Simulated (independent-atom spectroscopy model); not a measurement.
## X-ray reflectivity of PbS / Nb / TiN / SiO₂

Calculated: specular X-ray reflectivity by Parratt recursion with Névot-Croce roughness and Henke factors; no beam divergence or background; θ is the grazing angle of incidence, not 2θ. Photon energy 17479.3 eV; layers from the top.

| layer | density (g/cm³) | thickness (nm) | roughness of its top (nm) |
| --- | --- | --- | --- |
| PbS | 7.17 | 3.76 | 0.43 |
| Nb | 7.82 | 1.68 | 0.2 |
| TiN | 4.86 | 16.1 | 0.56 |
| SiO₂ | 2.2 | substrate | 0.3 |

| θ (°) | log₁₀ R |
| --- | --- |
| 0.07 | -0.04 |
| 0.09 | -0.05 |
| 0.11 | -0.07 |
| 0.13 | -0.12 |
| 0.15 | -0.28 |
| 0.17 | -1.11 |
| 0.19 | -0.88 |
| 0.21 | -1.05 |
| 0.23 | -1.64 |
| 0.25 | -1.84 |
| 0.27 | -1.68 |
| 0.29 | -1.89 |
| 0.31 | -2.56 |
| 0.33 | -2.96 |
| 0.35 | -2.53 |
| 0.37 | -2.64 |
| 0.39 | -3.34 |
| 0.41 | -3.43 |
| 0.43 | -2.83 |
| 0.45 | -2.79 |
| 0.47 | -3.10 |
| 0.49 | -3.45 |
| 0.51 | -3.11 |
| 0.53 | -2.93 |
| 0.55 | -3.03 |
| 0.57 | -3.40 |
| 0.59 | -3.72 |
| 0.61 | -3.47 |
| 0.63 | -3.37 |
| 0.65 | -3.58 |
| 0.67 | -4.18 |
| 0.69 | -4.70 |
| 0.71 | -4.15 |
| 0.73 | -4.12 |
| 0.75 | -4.63 |
| 0.77 | -6.26 |
| 0.79 | -4.56 |
| 0.81 | -4.33 |
| 0.83 | -4.59 |
| 0.85 | -5.41 |
| 0.87 | -4.75 |
| 0.89 | -4.34 |
| 0.91 | -4.33 |
| 0.93 | -4.65 |
| 0.95 | -5.19 |
| 0.97 | -4.80 |
| 0.99 | -4.52 |
| 1.01 | -4.58 |
| 1.03 | -4.98 |
| 1.05 | -5.65 |
| 1.07 | -5.14 |
| 1.09 | -4.89 |
| 1.11 | -5.01 |
| 1.13 | -5.59 |
| 1.15 | -6.48 |
| 1.17 | -5.50 |
| 1.19 | -5.32 |
| 1.21 | -5.56 |
| 1.23 | -6.53 |
| 1.25 | -6.42 |

The reflectivity stays below one half from 0.17° on. Away from its ends the grid shows 13 minima deeper than 0.02 in log₁₀ R, and log₁₀ R is -6.4 at 1.25°.
